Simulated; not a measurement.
An input:

Input:
```yaml
crystal:
  lattice:
    - [5.6490403598, 0.0, 0.0]
    - [0.0, 5.6490403598, 0.0]
    - [0.0, 0.0, 5.6490403598]
  atoms:
    - { symbol: Ru, position: [0.0, 0.5, 0.5] }
    - { symbol: Ru, position: [0.5, 0.5, 0.0] }
    - { symbol: Ru, position: [0.5, 0.0, 0.5] }
    - { symbol: Ru, position: [0.0, 0.0, 0.0] }
    - { symbol: S, position: [0.3866830336, 0.1133169664, 0.8866830336] }
    - { symbol: S, position: [0.6133169664, 0.8866830336, 0.1133169664] }
    - { symbol: S, position: [0.1133169664, 0.8866830336, 0.3866830336] }
    - { symbol: S, position: [0.8866830336, 0.1133169664, 0.6133169664] }
    - { symbol: S, position: [0.8866830336, 0.3866830336, 0.1133169664] }
    - { symbol: S, position: [0.1133169664, 0.6133169664, 0.8866830336] }
    - { symbol: S, position: [0.6133169664, 0.6133169664, 0.6133169664] }
    - { symbol: S, position: [0.3866830336, 0.3866830336, 0.3866830336] }
kpoints:
  mp_grid: { grid: [5, 5, 5] }
  band_path:
    path:
      - [[0.0, 0.0, 0.0], [0.0, 0.5, 0.0], [0.5, 0.5, 0.0], [0.0, 0.0, 0.0], [0.5, 0.5, 0.5], [0.0, 0.5, 0.0]]  # Γ-X-M-Γ-R-X
      - [[0.5, 0.5, 0.5], [0.5, 0.5, 0.0], [0.5, 0.0, 0.0]]  # R-M-X_1
      - [VBM, CBM]
    npoints: 16
basis: { xc_grid: 2 }
hamiltonian:
  xc: pbe
  pseudopotentials: { kind: paw }
scf:
  n_extra_bands: 24
  convergence: { dr2_threshold: 0.0000000001 }
  occupations: { method: fixed }
checkpoint: { write: static.run }
output:
  forces: true
  stress: true
  eigenvalues: true
  cutoff_correction: 700 eV
  dos:
    e_range: [-15.0, 12.0]
    de: 0.05
    nscf_kmesh: { grid: [8, 8, 8] }
    projected: { site_lists: { cell: [Ru, S] } }
```

How many symmetry operations and irreducible k-points will the run report?

24 operations, 11 of 125 k-points.

With a cutoff of 420 eV, how many plane waves at Γ?

3575.

It took roughly 2.6 core-minutes on shared server cores.

Space group Pa-3. The PBE relaxation kept the symmetry of its start. No spin polarisation was allowed.

Potentials: the later of the program's two PAW sets.

The program is a plane-wave DFT code.
